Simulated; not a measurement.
YCuO2:
```yaml
crystal:
  lattice:
    - [1.76636, 1.01981, 5.66654]
    - [-1.76636, 1.01981, 5.66654]
    - [0.00000, -2.03962, 5.66654]
  atoms:
    - { symbol: Y, position: [0.50000, 0.50000, 0.50000] }
    - { symbol: Cu, position: [0.00000, 0.00000, 0.00000] }
    - { symbol: O, position: [0.10638, 0.10638, 0.10638] }
    - { symbol: O, position: [0.89362, 0.89362, 0.89362] }
```

Relaxed with r²SCAN. Special points in fractions of this cell's reciprocal vectors: Γ (0.000, 0.000, 0.000); T (0.500, 0.500, 0.500); H2 (0.812, 0.188, 0.500); H0 (0.500, -0.188, 0.188); L (0.500, 0.000, 0.000); S0 (0.344, -0.344, 0.000); S2 (0.656, 0.000, 0.344); F (0.500, 0.000, 0.500).

Question: List the band energies nearest the valence-band maximum at these points for r²SCAN in a plane-wave PAW code.

Answer: In eV from the valence-band maximum; about four levels below and three above (degenerate sets whole), none deeper than 8.9 eV; points with the same levels are listed once.

| k | below | above |
|---|---|---|
| Γ | -1.13 -1.13 -0.75 -0.75 | 3.05 5.27 5.27 |
| T | -1.12 -1.12 -0.11 -0.11 | 4.41 4.59 5.22 5.22 |
| H2 | -1.02 -0.54 -0.33 -0.02 | 3.99 4.78 5.49 |
| L | -0.85 -0.28 -0.28 -0.03 | 2.92 4.65 6.02 |
| S0 | -1.03 -0.55 -0.31 -0.01 | 3.91 4.85 5.45 |
| F | -0.85 -0.69 -0.53 -0.10 | 3.79 4.60 5.40 |

Space group R-3m. The workflow started from a Materials Project entry (that database holds measured and hypothetical structures alike); the Crystallography Open Database copy checked does not list it. Its standing as an ambient phase is unchecked. The r²SCAN relaxation kept the symmetry of its start; its stability against distortions is not shown here. The run is not spin-polarised. No Hubbard U is applied. Scalar-relativistic: spin–orbit coupling is off unless named, which matters more the heavier the elements.

Potentials: the later of the program's two PAW sets.
